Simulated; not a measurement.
HfCo:
```yaml
crystal:
  lattice:
    - [3.16995, 0.00000, 0.00000]
    - [0.00000, 3.16995, 0.00000]
    - [0.00000, 0.00000, 3.16995]
  atoms:
    - { symbol: Hf, position: [0.00000, 0.00000, 0.00000] }
    - { symbol: Co, position: [0.50000, 0.50000, 0.50000] }
```

Relaxed with r²SCAN. The run started spin-polarised and ended ferrimagnetic, with a small Hf moment opposite to that of Co and a net moment of -0.98 μB per cell (↓ is the majority spin). Special points in fractions of this cell's reciprocal vectors: Γ (0.000, 0.000, 0.000); X (0.000, 0.500, 0.000); M (0.500, 0.500, 0.000); R (0.500, 0.500, 0.500).

### Question
List the band energies nearest the Fermi level at these points for r²SCAN in a plane-wave PAW code.

### Answer
In eV from the Fermi level; about four levels below and three above (degenerate sets whole), none deeper than 8.9 eV; points with the same levels are listed once.

```
k                                  below                     above
---  -----------------------------------  ------------------------
Γ ↑        -3.38 -3.38 -1.40 -1.40 -1.40  2.16 2.16 5.52 5.52 5.52
X ↑        -1.47 -1.47 -1.06 -0.88 -0.75            1.36 1.56 1.56
M ↑              -4.75 -4.13 -2.34 -2.34            0.30 0.30 1.09
R ↑  -2.72 -2.72 -2.72 -2.16 -2.16 -2.16            1.13 1.13 5.21
Γ ↓        -4.62 -4.62 -2.33 -2.33 -2.33  0.68 0.68 5.47 5.47 5.47
X ↓        -2.40 -2.40 -2.07 -1.55 -0.18            1.66 1.66 5.13
M ↓              -3.06 -3.06 -2.51 -1.69            0.69 0.69 1.50
R ↓        -2.49 -2.49 -2.44 -2.44 -2.44            4.58 7.25 7.25
```

Space group Pm-3m (CsCl type). The first step of the workflow began from a Materials Project structure, measured or hypothetical; the Crystallography Open Database files this formula in space group No. 221, but the cells were not matched. Its standing as an ambient phase is unchecked. The r²SCAN relaxation kept the symmetry of its start; whether a distortion lowers the energy is not shown. The final state is ferrimagnetic, chosen from 4 collinear starts compared on coarse meshes (ties went to the first, and starts can fall back to one state), not a proven ground state. Other orbital occupations within this spin state were not tried. Scalar-relativistic: spin–orbit coupling is off unless named, which matters more the heavier the elements.

Potentials: the later of the program's two PAW sets.
